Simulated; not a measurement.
LiCl (rock salt, space group No. 225) at seven volumes, DFT-r²SCAN with PAW potentials, scaled uniformly. One row is withheld.

```tsv
V (Å³/atom)	P (GPa)	gap on the k-mesh (eV)
15.199	?	?
15.701	2.47	7.65
16.202	1.13	7.49
16.703	0.00	7.29
17.204	-0.96	7.11
17.705	-1.78	6.94
18.206	-2.48	6.78
```

Fit the shown pressures and predict the withheld one.

P = (3/2)B₀(x^(7/2) − x^(5/2))[1 + (3/4)(B′ − 4)(x − 1)] with x = (V₀/V)^(2/3). Least squares on the six rows gives V₀ = 16.703 Å³/atom, B₀ = 34.8 GPa, B′ = 4.42. At V = 15.199, x = 1.0649 and P = 4.05 GPa. The run itself gave 4.03 GPa.

Do the same for the gap.

A parabola in y = ln(V/V₀) gives E_g = 7.29 + (-5.9)y + (-1)y² eV; at y = -0.0944 that is 7.85 eV. The run gave 7.69 eV, so one smooth curve does not hold; the edges may move to other bands or points.

Space group Fm-3m (rock salt). The cell was relaxed with r²SCAN under the symmetry of its start; phonons on a q-mesh show no instability.

Potentials: the later of the program's two PAW sets.
